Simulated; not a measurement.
CsSnBr3 (cubic perovskite)

```
CsSnBr3
1.0
    5.76451     0.00000     0.00000
    0.00000     5.76451     0.00000
    0.00000     0.00000     5.76451
Cs Sn Br
1 1 3
Direct
  0.00000   0.00000   0.00000
  0.50000   0.50000   0.50000
  0.00000   0.50000   0.50000
  0.50000   0.50000   0.00000
  0.50000   0.00000   0.50000
```

The slice is a {100} plane (indices of the conventional cell) through the point (0.500, 0.000, 0.500) (fractional), spanned by u = [100] and v = [010] in vectors of this cell: u (5.76 Å) and v (5.76 Å, at 90° to u). It covers one period; positions are fractions (u, v).

All values below come from PBEsol (plane waves to 420 eV, PAW, scalar-relativistic). k mesh 6×6×6. Inside the PAW spheres the values are not all-electron values, and peaks at nuclei hang on which shells count as valence. CsSnBr3 was placed on the cubic-perovskite prototype, the structure it is known to take near room temperature and above; on cooling it distorts. CsSnBr3 was relaxed with its symmetry unable to fall.

### Question
What is the valence density on the shortest Sn–Br line in this plane (2.88 Å), at its minimum between the atoms?

### Answer
0.26 e/Å³.

### Question
What is the ELF at the density minimum of the shortest Sn–Br line in this plane (2.88 Å)?

### Answer
0.3.

### Question
Sketch the valence electron density on this plane as a map.

### Answer
```
v \ u  0.00  0.10  0.20  0.30  0.40  0.50  0.60  0.70  0.80  0.90
-----  ----  ----  ----  ----  ----  ----  ----  ----  ----  ----
0.90    0.0   0.0  -0.6  -1.4  -1.9  -2.0  -1.9  -1.4  -0.6   0.0
0.80   -0.4  -0.6  -1.1  -1.5  -1.4  -1.3  -1.4  -1.5  -1.1  -0.6
0.70   -0.5  -0.7  -1.1  -1.1  -0.6  -0.4  -0.6  -1.1  -1.1  -0.7
0.60    0.6   0.1  -0.7  -0.6   0.0   0.1   0.0  -0.6  -0.7   0.1
0.50    1.2   0.6  -0.5  -0.4   0.0  -1.2   0.0  -0.4  -0.5   0.6
0.40    0.6   0.1  -0.7  -0.6   0.0   0.1   0.0  -0.6  -0.7   0.1
0.30   -0.5  -0.7  -1.1  -1.1  -0.6  -0.4  -0.6  -1.1  -1.1  -0.7
0.20   -0.4  -0.6  -1.1  -1.5  -1.4  -1.3  -1.4  -1.5  -1.1  -0.6
0.10    0.0   0.0  -0.6  -1.4  -1.9  -2.0  -1.9  -1.4  -0.6   0.0
0.00   -1.2   0.1  -0.4  -1.3  -2.0  -2.3  -2.0  -1.3  -0.4   0.1
```

Values: log₁₀ of the valence density in e/Å³. The scale is logarithmic, as a density can span decades between atoms and voids.
